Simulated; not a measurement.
The calculation used an electronic-structure code, DFT PBE+D3(BJ), scalar-relativistic, plane waves, PAW. Settings: cutoff 420 eV, Γ-centred meshes spaced at most about 0.3 Å⁻¹, and about 0.25 Å⁻¹ or finer for metals (2π included), Gaussian smearing. No spin polarisation.

Temperature and zero-point effects are left out.

Two relaxed structures of TaSi₂Se₂:

A.

Space group P3m1 (No. 156). a = 3.629 Å, b = 3.629 Å, c = 9.732 Å, α = 90.00°, β = 90.00°, γ = 120.00°
```json
{"atom": "Ta", "site": "1a", "symmetry": "3m.", "x": "0.0000", "y": "0.0000", "z": "0.1408"}
{"atom": "Si", "site": "1a", "symmetry": "3m.", "x": "0.0000", "y": "0.0000", "z": "0.6122"}
{"atom": "Si", "site": "1c", "symmetry": "3m.", "x": "0.6667", "y": "0.3333", "z": "0.6913"}
{"atom": "Se", "site": "1b", "symmetry": "3m.", "x": "0.3333", "y": "0.6667", "z": "0.9769"}
{"atom": "Se", "site": "1c", "symmetry": "3m.", "x": "0.6667", "y": "0.3333", "z": "0.3037"}
```

B.

Space group R-3m:H (No. 166). a = 3.602 Å, b = 3.602 Å, c = 28.694 Å, α = 90.00°, β = 90.00°, γ = 120.00°
| atom | site | symmetry | x | y | z |
| --- | --- | --- | --- | --- | --- |
| Ta | 3b | -3m | 0.6667 | 0.3333 | 0.8333 |
| Si | 6c | 3m | 0.3333 | 0.6667 | 0.9851 |
| Se | 6c | 3m | 0.3333 | 0.6667 | 0.7773 |

Problem. Which form is favoured at zero pressure, and by what margin per atom?

Solution. B is lower, by 21 meV/atom. A has space group P3m1 (No. 156), 22.2 Å³/atom and no gap on its mesh; B has space group R-3m (No. 166), 21.5 Å³/atom and no gap. A and B both hold Si–Si nets. In A, Ta is surrounded by 6 Se at 2.63 Å; around Si on its first site lie 3 Si at 2.23 Å; Se on its first site has 3 Ta at 2.63 Å; 2 more sites not described. In B, Ta is surrounded by 6 Se at 2.63 Å; Si is surrounded by 3 Si at 2.25 Å; Se has 3 Ta at 2.63 Å. Origin: A, invented; B, invented, then shaken at random and relaxed again. Shaken at random and relaxed again, A falls into B, 21 meV/atom lower, so it is a saddle point or a shallow minimum.

The k mesh leaves some 4 meV/atom of noise in the energy of each metallic cell. These runs have no spin–orbit coupling, which can matter for Ta. In P3m1, R-3m an odd number of electrons in the primitive cell allows no gap without spin; a larger cell or a magnetic state could open one. A magnetic state wasn't ruled out in cells without spin, among them P3m1, R-3m. Cells without such a test can be saddle points.
